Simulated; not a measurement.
A starting guess for PbI2:

```
CELL_PARAMETERS angstrom
      0.00000     3.83069     3.83069
      3.83069     0.00000     3.83069
      3.83069     3.83069     0.00000
ATOMIC_POSITIONS crystal
  Pb 0.00000 0.00000 0.00000
  I  0.25000 0.25000 0.25000
  I  0.75000 0.75000 0.75000
```

### Question
What pressure does DFT-PBEsol with PAW potentials find here?

### Answer
1.7 GPa.

### Question
Cell and atoms are relaxed under the start's symmetry. What changes?

### Answer
The volume grows by 5.1 % and the energy changes by -10 meV/atom; space group Fm-3m. Structure at the end of this first relaxation, on a coarse k-mesh:
```
CELL_PARAMETERS angstrom
      0.00000     3.89528     3.89528
      3.89528     0.00000     3.89528
      3.89528     3.89528     0.00000
ATOMIC_POSITIONS crystal
  Pb 0.00000 0.00000 0.00000
  I  0.25000 0.25000 0.25000
  I  0.75000 0.75000 0.75000
```

The cell is a constructed one: a structure type filled with these elements; neither database checked (COD, Materials Project) lists it. It is not the phase usual at ambient conditions (space group No. 164). The cell was relaxed with PBEsol under the symmetry of its start; whether a distortion lowers the energy is not shown. Scalar-relativistic: spin–orbit coupling is off unless named, which matters more the heavier the elements.

Potentials: the later of the program's two PAW sets.
